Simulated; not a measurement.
Starting cell, Mg3Sb2 (A-La2O3 type, space group P-3m1):

```
CELL_PARAMETERS angstrom
      4.59592     0.00000     0.00000
     -2.29796     3.98018     0.00000
      0.00000     0.00000     7.27158
ATOMIC_POSITIONS crystal
  Sb 0.33333 0.66667 0.22580
  Sb 0.66667 0.33333 0.77420
  Mg 0.00000 0.00000 0.00000
  Mg 0.33333 0.66667 0.63237
  Mg 0.66667 0.33333 0.36763
```

In this cell atom 1 (Sb, nearest neighbour Mg at 2.847 Å; its periodic images, 4.6 Å or more away, move with it) is moved by s along Cartesian x, unit vector (1.000, 0.000, 0.000); all other atoms and the cell stay fixed.

Method: PBE (plane waves to 420 eV, PAW, scalar-relativistic). k mesh 10×10×5 (Γ-centred), Fermi-Dirac smearing 0.05 eV. Energies are smeared free energies. Mg3Sb2 was relaxed with its symmetry unable to fall. Spin-orbit coupling is left out, though Sb is heavy. The zero of ΔE is the undisplaced structure.

```tsv
s (Å)	ΔE (meV/cell)
-0.850	1904
-0.680	1120
-0.510	580
-0.340	241
-0.170	57
0.000	0
0.170	57
0.340	241
0.510	580
0.680	1120
0.850	1904
```

What force constant k = d²E/ds² at s = 0 does the table give?

3.9 eV/Å². It is the second difference of the nearest points, corrected with the next pair.

With k = 3.91 eV/Å² from the forces, is the well harmonic out to s = 0.850 Å?

½ks² = 1412 meV/cell against the computed 1904 meV/cell, so the well is stiffer than harmonic there.

(A displaced cell: forces are minus the slopes of the energy, force constants its curvatures, and phonons follow from these.)
